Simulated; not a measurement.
Sb:
```xyz
2
Lattice="2.1709 1.2533 3.8692 -2.1709 1.2533 3.8692 0.0000 -2.5067 3.8692" Properties=species:S:1:pos:R:3 pbc="T T T"
Sb     0.0000     0.0000     2.6853
Sb     0.0000     0.0000     8.9222
```

Relaxed with r²SCAN. Special points in fractions of this cell's reciprocal vectors: Γ (0.000, 0.000, 0.000); T (0.500, 0.500, 0.500); H2 (0.763, 0.237, 0.500); H0 (0.500, -0.237, 0.237); L (0.500, 0.000, 0.000); S0 (0.368, -0.368, 0.000); S2 (0.632, 0.000, 0.368); F (0.500, 0.000, 0.500).

List the band energies nearest the Fermi level at these points for DFT-r²SCAN with PAW potentials.

In eV from the Fermi level; about four levels below and three above (degenerate sets whole), none deeper than 8.9 eV; points with the same levels are listed once.

```tsv
k	below	above
Γ	-5.20 -2.37 -2.05 -2.05	1.80 2.50 2.50
T	-1.60 -1.60 -0.50	0.16 0.16 1.18
H2	-5.18 -4.97 -1.13	0.73 4.64 4.74
L	-2.35 -2.27 -0.49 -0.22	0.21 0.60 7.74
S0	-5.46 -3.37 -3.14	2.70 3.00 4.45
F	-8.48 -5.53 -3.95 -3.86	1.60 4.77 5.64
```

Space group R-3m (A7 (α-As type)). Symmetry was held in the r²SCAN relaxation; of distortions, only those at the zone centre were tested. The Fermi level of a semimetal is unsure by some 0.05 eV on such meshes. Scalar-relativistic: spin–orbit coupling is off unless named, which matters more the heavier the elements.

Potentials: the later of the program's two PAW sets.
